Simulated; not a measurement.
Relaxed KNbO₃ (tetragonal-perovskite type, space group P4mm):

```
CELL_PARAMETERS angstrom
      3.96956     0.00000     0.00000
      0.00000     3.96956     0.00000
      0.00000     0.00000     4.06633
ATOMIC_POSITIONS crystal
  Nb 0.50000 0.50000 0.44847
  K  0.00000 0.00000 0.93357
  O  0.50000 0.50000 0.90587
  O  0.50000 0.00000 0.40904
  O  0.00000 0.50000 0.40904
```

Computed with PBEsol (plane waves to 420 eV, PAW, scalar-relativistic). k mesh 7×7×7 (Γ-centred), Fermi-Dirac smearing 0.05 eV. KNbO3 is run without spin polarisation. KNbO3 was relaxed with its symmetry unable to fall. This is a high-temperature form of KNbO3.

One atom of the cell was then moved (with its periodic images), all else fixed, and the forces (eV/Å) came out as:

```csv
atom,Fx,Fy,Fz
Nb1,-3.107,-3.107,-0.144
K2,0.532,0.532,0.013
O3,0.289,0.289,0.304
O4,0.020,2.265,-0.086
O5,2.265,0.020,-0.086
```

Which atom was moved, and by which vector (Å)?

Nb1, by (0.24, 0.24, 0.00), 0.34 Å in all.

(For displaced atoms, the force is minus the slope of the energy, and its curvature is a force constant, which sets phonon frequencies.)
